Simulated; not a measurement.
## CeHgS: settings compared

Run with:

```bash
dft run input.yaml --threads 1 --pin off --max-ram 2560MiB --backend cpu --events-out ev --progress --plain --runs-dir out
```

The input file (plane waves):

```yaml
crystal:
  lattice:
    - [4.308903, 0.0, 0.0]
    - [0.0, 4.308903, 0.0]
    - [0.0, 0.0, 7.499372]
  atoms:
    - { symbol: Hg, position: [0.75, 0.25, 0.0] }
    - { symbol: Hg, position: [0.25, 0.75, 0.0] }
    - { symbol: S, position: [0.25, 0.25, 0.648] }
    - { symbol: S, position: [0.75, 0.75, 0.352] }
    - { symbol: Ce, position: [0.25, 0.25, 0.2316] }
    - { symbol: Ce, position: [0.75, 0.75, 0.7684] }
  symmetry: { tolerance: 0.0003 }
kpoints:
  mp_grid: { grid: [4, 4, 3], shift: [0, 0, 0] }
magnetization:
  spin_polarized: false
scf:
  occupations: { method: fermi_dirac, width: 0.0736 }
hamiltonian:
  pseudopotentials: { kind: paw }
  xc: r2scan
basis:
  ecutwfc: 500
output:
  forces: true
  stress: true
  eigenvalues: true
  write_density: true
  write_potential: true
  elf: true
  volumetric_format: npy
```

Origin of the cell: a known structure type with other elements, at an estimated volume, so it need not be a known compound.

Output of this run (shortened):

```
band count auto-derived: 57 (N_el = 76.0; filled up to band 38; 46 by the electrons, moments and atoms)
Pseudopotentials: kind: paw
Pseudopotential: Hg, paw, valence charge 20, recommended cutoff 500 eV (meta_gga), Hg.paw
Pseudopotential: S, paw, valence charge 6, recommended cutoff 500 eV (meta_gga), S.paw
Pseudopotential: Ce, paw, valence charge 12, recommended cutoff 500 eV (meta_gga), Ce.paw
Functional definition: r2SCAN
  exchange = r2scan_x(k0 = k0, k1 = k1, a1 = a1)
  correlation = r2scan_c
Crystal: 6 atoms, lattice volume = 139.238 Å³
Basis set: ecut = 500 eV, 3539 PW (Γ), exchange–correlation on 128×128×240 points (64 copies of the dense FFT grid, shifted against one another)
Bands: 57, of which v1, the nominal top of the filled ones, is band 38 counted from 1 (37 counted from 0)
[… 12 lines left out …]
Initial density: superposition of atomic densities (chi_scale 0.1, normalization cell, long waves kept (reshape's long-wave potential 0.03 eV rms))
Functional: x = r2scan, c = r2scan; τ floored in thin density (d = 2e-4 eV/Å³)
SCF iter   1: F=—  HF=-42654.019022 eV  Δρ=1.19e-1  dr2=8.92e0  dr2_τ=1.14e-1  defer=1
SCF iter   2: F=—  HF=-42650.042514 eV  Δρ=5.58e-2  dr2=1.44e0  dr2_τ=3.57e-1  defer=35
SCF iter   3: F=—  HF=-42650.491863 eV  Δρ=1.00e-2  dr2=8.02e-2  dr2_τ=2.00e-2  defer=30
SCF iter   4: F=—  HF=-42650.328008 eV  Δρ=4.41e-3  dr2=3.57e-2  dr2_τ=1.36e-3  defer=13
SCF iter   5: F=—  HF=-42650.085463 eV  Δρ=1.68e-3  dr2=7.99e-3  dr2_τ=4.09e-4  defer=6
[… 2 lines left out …]
SCF iter   8: F=—  HF=-42650.044003 eV  Δρ=1.16e-4  dr2=3.96e-5  dr2_τ=1.08e-6  defer=5
SCF iter   9: F=—  HF=-42650.043998 eV  Δρ=4.94e-5  dr2=1.29e-5  dr2_τ=2.41e-7  defer=5
SCF iter  10: F=—  HF=-42650.043999 eV  Δρ=2.29e-5  dr2=3.40e-6  dr2_τ=1.16e-7  defer=5
SCF iter  11: F=—  HF=-42650.043998 eV  Δρ=7.47e-6  dr2=2.25e-7  dr2_τ=2.44e-9  defer=5
SCF iter  12: F=-42650.043998 eV  HF=-42650.043998 eV  Δρ=3.71e-6  dr2=2.84e-8  dr2_τ=2.18e-10
SCF 1 converged in 12 iterations: F = -42650.043998 eV  dr2 = 2.84e-8
SCF converged after 12 iterations
Free energy (F): -42650.043998 eV
Harris-Foulkes:  -42650.043998 eV  (|F-HF|=1.77e-8)
Internal energy: -42649.837017 eV  (E = F + TS)
E sigma→0 (E₀):  -42649.940508 eV
Entropy (-TS):   -0.206981 eV (-34.497 meV/atom)
Fermi energy:    13.419614 eV
--- Per-component energies (eV) ---
  E_band       = -915.036995
  E_kinetic    = 2184.606886
  E_local      = -9694.286131  (includes V_loc(G=0)·N_el)
  E_nonlocal   = 106.459343
  E_hartree    = 4292.754354
  E_xc         = -1049.016905
  E_vxc        = -1338.931327  (∫ρ·V_xc dr)
  E_paw        = -32151.720699  (= ΣΔE_a)
  E_vpaw       = -837.558313  (= ΣTr[D̂ρ^β])
  E_aug_tail   = 0.000774  (compensation charges beyond the density's cutoff)
  E_vtau       = 79.168527  (kinetic-family band-sum trace: ∫τ·v_τ [+ j·A + Jᵃ·Aᵃ] dr)
  E_ewald      = -6338.282004
  E_core_change = -0.352636  (= ΣΔE_core)
  E_smearing   = -0.206981  (= −TS)
  Σ components = -42650.043998   (vs F -42650.043998, Δ=0.00e0)
--- Forces (eV/Å), atoms counted from 1 ---
  atom   1  Hg     0.000000     0.000000     0.000000
  atom   2  Hg     0.000000     0.000000    -0.000000
  atom   3  S      0.000000     0.000000     0.012504
  atom   4  S      0.000000     0.000000    -0.012504
  atom   5  Ce     0.000000     0.000000     7.095652
  atom   6  Ce     0.000000     0.000000    -7.095652
  max |Σ_I F_I| component: 8.88e-16 eV/Å
--- Stress (GPa, compression-positive) ---
        9.959821       0.000000       0.000000
        0.000000       9.959821       0.000000
        0.000000       0.000000      17.964796
  P = ⅓ Tr σ = 12.6281 GPa (126.281 kbar)
```

The same input was run again with these changes:

1. `basis.xc_grid` default → 3; `scf.eigensolver.kind` default → davidson; `basis.precision` default → f64
2. `hamiltonian.hubbard` default → { sites: [{ species: Ce, l: f, u_eff: 3.0 }], double_counting: fll }
3. `basis.ecutwfc` 500 → "600 eV"; `kpoints.mp_grid.grid` [4, 4, 3] → [2, 2, 2]; `hamiltonian.xc` r2scan → pbe
4. `scf.max_iter` default → [1, 2]

```json
{"run": "base", "end": "converged", "SCF iterations": "12", "P (GPa)": "12.63", "max force component (eV/Å)": "7.096", "moment (μB)": "–", "ΔE(σ→0) (meV/atom)": "0"}
{"run": "1", "end": "converged", "SCF iterations": "12", "P (GPa)": "12.63", "max force component (eV/Å)": "7.096", "moment (μB)": "–", "ΔE(σ→0) (meV/atom)": "0.00"}
{"run": "2", "end": "converged", "SCF iterations": "24", "P (GPa)": "14.47", "max force component (eV/Å)": "7.334", "moment (μB)": "–", "ΔE(σ→0) (meV/atom)": "–"}
{"run": "3", "end": "converged", "SCF iterations": "9", "P (GPa)": "13.78", "max force component (eV/Å)": "7.179", "moment (μB)": "–", "ΔE(σ→0) (meV/atom)": "–"}
{"run": "4", "end": "input refused", "SCF iterations": "0", "P (GPa)": "–", "max force component (eV/Å)": "–", "moment (μB)": "–", "ΔE(σ→0) (meV/atom)": "–"}
```

Energies are compared only where functional, datasets, charge and starting cell are the same.

Not properties of the system: run 3 (too coarse or loose: `kpoints.mp_grid.grid` = [2, 2, 2]).

Caveats of the base run: f shells without a U or exact exchange are poorly placed; no spin polarisation, so a magnetic state may lie lower; no spin-orbit coupling, though heavy elements are present; the given cell is far from equilibrium, with atoms too close or a volume far off; the k mesh is coarse if the cell is a metal.

The base run ran for 69 s on 1 thread of Arm Neoverse N1 (shared host), peak memory 0.62 GiB, from the program's own first density.
